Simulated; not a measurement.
Given:

TiS₂:
```
CELL_PARAMETERS angstrom
      3.41592     0.00000     0.00000
     -1.70796     2.95827     0.00000
      0.00000     0.00000    19.75518
ATOMIC_POSITIONS crystal
  Ti 0.00000 0.00000 0.50000
  Ti 0.00000 0.00000 0.83325
  Ti 0.00000 0.00000 0.16675
  S  0.33333 0.66667 0.57180
  S  0.33333 0.66667 0.90505
  S  0.33333 0.66667 0.23855
  S  0.66667 0.33333 0.76145
  S  0.66667 0.33333 0.09495
  S  0.66667 0.33333 0.42820
```

This is the PBE-relaxed structure.

All from PBE (plane waves, PAW), unless another level is named. Predict the electronic character.

metallic (no gap).

And the density of states at the Fermi level?

0.04 states/eV per atom (mean over ±0.08 eV).

And the formation energy from the elements (no fitted shifts)?

-1.30 eV/atom.

Space group P-3m1 (CdI2 type). The cell was relaxed with PBE under the symmetry of its start. The run is not spin-polarised. The volume lies over 15 % above that of the usual cell of this phase: another minimum, or an error of the functional. A crystal of weakly bound layers computed without a dispersion correction: the cell and the soft elastic constants depend strongly on that. A small band overlap can be real or an error of a semilocal functional. The references are the lowest solids computed at this level, not always the standard phases.

Potentials: the earlier of the program's two PAW sets.
